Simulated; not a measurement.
K$_{3}$AuO (anti-perovskite, space group No. 221), PBE in a plane-wave PAW code. The conduction-band minimum lies at X, with 3 equivalent valleys. Second derivatives d²E/dk² of the lowest band at one valley (eV·Å²), along Cartesian directions:

| direction | d²E/dk² |
|---|---|
| [100] | 16.65 |
| [010] | 16.65 |
| [001] | 30.57 |
| [110] | 16.65 |
| [101] | 23.61 |
| [011] | 23.61 |

Question: Find the principal effective masses, the density-of-states mass and the conductivity mass.

Answer: Off-diagonal terms follow from H_xy = H[110] − (H_xx + H_yy)/2, and m*/mₑ = 7.620 eV·Å² over each eigenvalue: 0.25, 0.46, 0.46. One valley's DOS mass (m₁m₂m₃)^(1/3) = 0.37, conductivity mass 3/(Σ 1/mᵢ) = 0.36 mₑ.

Question: What effective density of states Nc follows at 300 K for parabolic valleys?

Answer: Nc = 2.509e19 × 3 × (0.37)^(3/2) ≈ 1.7e19 cm⁻³.

Space group Pm-3m (anti-perovskite). The workflow started from an entry of the Crystallography Open Database (COD). Its standing as an ambient phase is unchecked. The PBE relaxation kept the symmetry of its start; its stability against distortions is not shown here. Spin–orbit coupling is left out wherever it is not named.

Potentials: the later of the program's two PAW sets.

Edges and masses are those of Kohn–Sham bands, whose gap is no quasiparticle gap.
